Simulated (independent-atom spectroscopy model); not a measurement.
# X-ray reflectivity of TiSi₂ / SrTiO₃

Calculated: specular X-ray reflectivity by Parratt recursion with Névot-Croce roughness and Henke factors; no beam divergence or background; θ is the grazing angle of incidence, not 2θ. Photon energy 10000 eV; layers from the top.

```tsv
layer	density (g/cm³)	thickness (nm)	roughness of its top (nm)
TiSi₂	3.46	2.85	0.48
SrTiO₃	5.12	substrate	0.95
```

```
θ (°)  log₁₀ R
  0.1    -0.01
 0.15    -0.02
  0.2    -0.04
 0.25    -0.18
  0.3    -1.19
 0.35    -1.73
  0.4    -2.15
 0.45    -2.52
  0.5    -2.84
 0.55    -3.11
  0.6    -3.33
 0.65    -3.50
  0.7    -3.62
 0.75    -3.71
  0.8    -3.79
 0.85    -3.87
  0.9    -3.95
 0.95    -4.04
    1    -4.13
 1.05    -4.23
  1.1    -4.33
 1.15    -4.44
  1.2    -4.55
 1.25    -4.67
  1.3    -4.78
 1.35    -4.90
  1.4    -5.02
 1.45    -5.14
  1.5    -5.26
 1.55    -5.37
  1.6    -5.48
 1.65    -5.59
  1.7    -5.70
 1.75    -5.81
  1.8    -5.91
 1.85    -6.01
  1.9    -6.12
 1.95    -6.22
    2    -6.33
 2.05    -6.43
  2.1    -6.54
 2.15    -6.64
  2.2    -6.75
 2.25    -6.86
  2.3    -6.97
 2.35    -7.08
  2.4    -7.19
 2.45    -7.30
  2.5    -7.41
 2.55    -7.53
```

The reflectivity stays below one half from 0.3° on. Away from its ends the grid shows no minima deeper than 0.02 in log₁₀ R, and log₁₀ R is -7.5 at 2.55°.
